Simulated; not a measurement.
A short materials screen. The current through a thin insulator falls as exp(−2kd), with k the slowest decay constant of states in the gap.

MgO serves as the reference. The Fermi level is put at mid-gap. Of the planes computed for each crystal, the one with the slowest decay is listed. Wanted: the thickness for 4 decades of attenuation, and how many decades a 2.0 nm film gains over the reference.

Methods, by column: plane, in the cell as filed, gap, decay constant k, slowest state: r²SCAN, complex band structure, on cells taken as filed or relaxed beforehand.

Whether these are the forms stable at ambient conditions was not checked: AgTcO4 (I4₁/a, tI24); KReO4 (I4₁/a, tI24); CaZnF4 (I4₁/a, tI24). Cells under pressure at the level used (negative: too large): AgTcO4 (I4₁/a, tI24) −3 GPa, KReO4 (I4₁/a, tI24) −2 GPa. Spin–orbit coupling is left out unless named; no shift is given for AgTcO4 (I4₁/a, tI24), KReO4 (I4₁/a, tI24).

```
crystal                     plane, in the cell as filed  gap on the mesh (eV)  k at mid-gap (1/Å)  planes computed  slowest state
--------------------------  ---------------------------  --------------------  ------------------  ---------------  -------------
AgTcO4 (I4₁/a, tI24)                              (100)                  1.73               0.358                2          off Γ
KReO4 (I4₁/a, tI24)                               (110)                  4.43               0.580                4          off Γ
MgO (rock salt), reference                        (111)                  5.76               0.362                3           at Γ
CaZnF4 (I4₁/a, tI24)                              (100)                  6.05               0.498                1           at Γ
```

The figures follow from the printed values by these rules: decades per nm = 2k × 10 Å/ln 10 = 8.686 k; thickness = 4/(decades per nm); extra decades of a 2.0 nm film = 2.0 × (row − reference).

**Question.** From the table, find decades per nm, thickness and decades beyond the reference for KReO4 (I4₁/a, tI24).

**Answer.** 
decades per nm: 8.686 × 0.580 = 5.038; thickness: 4/5.038 = 0.79 nm; decades beyond the reference: 2.0 × (5.038 − 3.144) = 3.8.

**Question.** Rank all rows by decades per nm, highest first.

**Answer.** The same steps for every row:

| crystal | decades per nm | thickness (nm) | decades beyond the reference |
|---|---|---|---|
| AgTcO4 (I4₁/a, tI24) | 3.110 | 1.29 | −0.1 |
| KReO4 (I4₁/a, tI24) | 5.038 | 0.79 | 3.8 |
| MgO (rock salt), reference | 3.144 | 1.27 | 0.0 |
| CaZnF4 (I4₁/a, tI24) | 4.326 | 0.92 | 2.4 |

By decades per nm (highest first): KReO4 (I4₁/a, tI24) (5.038 ± 0.30), CaZnF4 (I4₁/a, tI24) (4.326 ± 0.26), MgO (3.144 ± 0.19) ≈ AgTcO4 (I4₁/a, tI24) (3.110 ± 0.19). The ± follows from allowances picked for this note (decay constant k 6 %), carried to first order and added in quadrature; ≈ joins neighbours closer than their two ± added in quadrature. 2 of the 3 others clearly beat the reference on this figure.

The gaps are the functional's own, as a rule smaller than measured ones, and k shrinks with them; planes not computed could decay more slowly; interface matching and symmetry filtering by the electrodes are not included. Where several phases of a formula are at hand, those over 0.1 eV/atom above the lowest were not drawn (by r²SCAN where it compared them, else by the largest value; a layered or molecular lowest phase counts only with a dispersion term); other phases could lie lower still. Crystals of Pb, Bi, Tl or Hg, those whose gap spin–orbit coupling moves by over 0.3 eV, and those of Te, I or Sb with no such test at hand were not drawn. The rows are a sample and no shortlist: familiar crystals first, some related and some not, whatever their agreement with measurement; tables with many equal figures were not kept. Limits of the draw: gap over 1 eV, no layered crystals, primitive or conventional cells alone; no unfamiliar magnets, and cubic perovskites only if shown or known to be stable. As a rule kept out of such tables: 4f compounds, open-shell compounds run without a Hubbard term, cells found unstable in the tests at hand, cells close to a higher symmetry, and runs set to a pressure or over 12 % in volume from the crystal's fullest run.
